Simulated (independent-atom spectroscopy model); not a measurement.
Sr₂FeO₃F: photoelectron survey

Material: Sr₂FeO₃F, density 5.034 g/cm³ (from a cell in the Crystallography Open Database). Simulated without chemical shifts from Dirac-Slater cross sections, dipole angular factors and TPP-2M paths; analyser transmission is flat. The TPP-2M gap parameter is set to 0, which shortens the paths if the solid is an insulator. Listed are full shells bound by more than 14 eV, with kinetic energy above 150 eV and area above 1 % of the strongest (a doublet is listed only if both partners pass the cuts on binding and kinetic energy, and then whole if its stronger partner passes 1 %); Auger lines and the 2s levels of N, O and F are left out, and shallow levels are bands in real solids.

Conditions: photon energy 1486.7 eV, 45° between source and analyser.

```
binding energy (eV)  assignment  relative intensity
               20.1    Sr 4p3/2                13.3
               21.6    Sr 4p1/2                 7.0
               38.9       Sr 4s                 7.2
               52.7       Fe 3p                21.9
               91.3       Fe 3s                 8.9
              134.2    Sr 3d5/2                78.8
              136.0    Sr 3d3/2                54.0
              270.0    Sr 3p3/2               100.0
              280.3    Sr 3p1/2                51.4
              358.7       Sr 3s                38.4
              532.0        O 1s                78.0
              685.4        F 1s                34.7
              706.8    Fe 2p3/2                87.6
              719.9    Fe 2p1/2                44.9
              844.6       Fe 2s                30.6
```

Q: How do the shares of the listed intensity compare with the atomic fractions?

A: Sr: 53.3 % of the intensity, 28.6 % of the atoms; Fe: 29.5 % of the intensity, 14.3 % of the atoms; O: 11.9 % of the intensity, 42.9 % of the atoms; F: 5.3 % of the intensity, 14.3 % of the atoms. Subshell cross sections and mean free paths differ from peak to peak.
